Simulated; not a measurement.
BeS:
```
CELL_PARAMETERS angstrom
      0.00000     2.42642     2.42642
      2.42642     0.00000     2.42642
      2.42642     2.42642     0.00000
ATOMIC_POSITIONS crystal
  Be 0.50000 0.50000 0.50000
  S  0.25000 0.25000 0.25000
```

Relaxed with HSE06. Special points in fractions of this cell's reciprocal vectors: Γ (0.000, 0.000, 0.000); X (0.500, 0.000, 0.500); U (0.625, 0.250, 0.625); K (0.375, 0.375, 0.750); L (0.500, 0.500, 0.500); W (0.500, 0.250, 0.750).

**Question.** List the band energies nearest the valence-band maximum at these points for DFT-HSE06 with PAW potentials.

**Answer.** In eV from the valence-band maximum; about four levels below and three above (degenerate sets whole), none deeper than 8.9 eV; … stands for higher levels left out; points with the same levels are listed once.

```json
[
 {"k": "Γ", "below": "0.00 0.00 0.00", "above": "6.87 6.87 6.87"},
 {"k": "X", "below": "-5.53 -2.87 -2.87", "above": "4.06 5.97 …"},
 {"k": "U", "below": "-5.02 -4.44 -2.38", "above": "5.38 8.72 12.07"},
 {"k": "L", "below": "-6.34 -1.12 -1.12", "above": "6.60 7.77 7.77"},
 {"k": "W", "below": "-4.70 -4.20 -3.59", "above": "7.56 9.31 9.81"}
]
```

Space group F-43m (zinc blende). Symmetry was held in the HSE06 relaxation. The volume moved by 27 % from the prototype cell that was set up at first, nearly all of it in a PBEsol relaxation run before the HSE06 one. The hybrid was solved on a coarse mesh, the path and, where they were found, the r²SCAN edge points; its band edges are the extreme levels among these.

Potentials: the later of the program's two PAW sets.
